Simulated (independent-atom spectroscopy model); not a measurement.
Simulated microprobe data: single-scattering Monte Carlo (8000 tracks, Dirac elastic cross sections, Joy-Luo stopping), k-ratios against notional pure-element standards, absorption on the way out, no fluorescence or Coster-Kronig feeding. H to Be give no line.

Problem. At 10 keV and take-off angle 40° a compound of density 5.114 g/cm³ gives the k-ratios Rb Lα 0.137, Au Mα 0.287, Br Lα 0.465. It holds only these elements. What is its simplest formula?

Solution. The composition follows by iterating the matrix correction: RbAuBr₃, with mass fractions Rb 16.4 %, Au 37.7 %, Br 45.9 %. The matrix corrections, mass fraction over k-ratio, are Rb 1.19, Au 1.32, Br 0.99; the escaping fractions of the generated X-rays are Rb 0.70, Au 0.75, Br 0.81.

Run: 0.43 s of CPU time on 1 thread of Intel(R) Xeon(R) Processor @ 2.60GHz (shared host), peak memory 0.87 GiB. The time includes the standards where they had not yet been cached.
